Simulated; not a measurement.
Pa3Sn (antiAuCu3 structure)

The computed numbers are results of LDA, scalar-relativistic (collinear spin) in a plane-wave PAW code at 420 eV, 8×8×8 k-mesh, Gaussian smearing of 0.05 eV. The datasets are the program's generated set soft_2.

```xyz
4
Lattice="4.5279 0.0000 0.0000 0.0000 4.5279 0.0000 0.0000 0.0000 4.5279" Properties=species:S:1:pos:R:3 pbc="T T T"
Pa    0.0000    2.2639    2.2639
Pa    2.2639    2.2639    0.0000
Pa    2.2639    0.0000    2.2639
Sn    0.0000    0.0000    0.0000
```

The structure was built from a prototype; whether the compound forms in it isn't claimed.

Magnetic state: non-magnetic, site spin moments none.

The cell has space group Pm-3m (read at 0.01 Å). In it the stress is 0.01, 0.01, 0.01, 0.00, 0.00, 0.00 GPa and the largest force component 0.000 eV/Å. Each change below starts from this cell, without further relaxation. Stress is in GPa, positive in compression, in the order xx, yy, zz, yz, xz, xy; energies are counted from the cell above and are free energies with the smearing's entropy, which match forces and stress in a metal.

Task: What happens when atom 2 (Pa) is moved by 0.08 Å along y?

Result: The energy changes by 25.9 meV per cell, and the force on it along the shift is -0.649 eV/Å (−F/u = 8.11 eV/Å²). Stress: 0.24, 0.11, -0.09, 0.00, 0.00, 0.00.
```
atom  Fx (eV/Å)      Fy     Fz
 Pa1      0.000   0.107  0.000
 Pa2      0.000  -0.649  0.000
 Pa3      0.000   0.178  0.000
 Sn4      0.000   0.364  0.000
```
In a harmonic crystal the energy would rise by −½F·u = ½ × 8.11 × 0.08² eV = 26.0 meV, which matches.

No spin–orbit coupling, a notable omission for heavy elements. The starting moments died out; a magnetic state reached from other starts isn't excluded.

Timing: of two timed runs behind this (inputs of 4 atoms), the shorter took 31 s of wall time and the longer 62 s, on 4 threads (processor not recorded). For example: LDA single point, 62 s. The program was a development build.
